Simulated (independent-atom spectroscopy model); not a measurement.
k-ratios are calculated against notional pure-element standards by Monte Carlo with 8000 tracks; absorption is included, secondary fluorescence is not, and H to Be give no line.

Question: At 10 keV and take-off angle 40° a compound of density 10.776 g/cm³ gives the k-ratios Th Mα 0.342, Ge Lα 0.204, Rh Lα 0.364. It holds only these elements. What is its simplest formula?

Answer: The composition follows by iterating the matrix correction: ThGe₂Rh₂, with mass fractions Th 39.8 %, Ge 24.9 %, Rh 35.3 %. The matrix corrections, mass fraction over k-ratio, are Th 1.16, Ge 1.22, Rh 0.97; the escaping fractions of the generated X-rays are Th 0.92, Ge 0.61, Rh 0.89.

Run: 0.32 s of CPU time on 1 thread of Intel(R) Xeon(R) Processor @ 2.60GHz (shared host), peak memory 0.87 GiB. The time includes the standards where they had not yet been cached.
